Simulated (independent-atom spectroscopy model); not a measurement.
Simulated ion backscattering from a thin film (Rutherford cross sections with L'Ecuyer screening, mean atomic weights, no energy loss or resonances); ideal resolution, and atoms about as light as the ion give no peak. Conditions: 3 MeV ⁷Li ions, scattering angle 120°.

Problem. Which composition gives this spectrum?

```csv
energy (keV),relative intensity
564,0.27
1537,5.7
1642,6.5
2578,100.0
```

In this model the signal per atom, relative to the largest, is 0.0109 for the peak at 564, 0.0754 for the peak at 1537, 0.0860 for the peak at 1642, 1.00 for the peak at 2578.

A. La₂S₂NCl₆
B. La₂S₃NCl₃
C. La₂S₂NCl₃
D. La₄S₃NCl₃

Solution. D. Assignments: 564 N, 1537 S, 1642 Cl, 2578 La. Intensity over signal per atom gives N 0.27/0.0109 ≈ 25, S 5.7/0.0754 ≈ 75, Cl 6.5/0.0860 ≈ 75, La 100.0/1.00 ≈ 100, in the ratio 1 : 3 : 3 : 4.
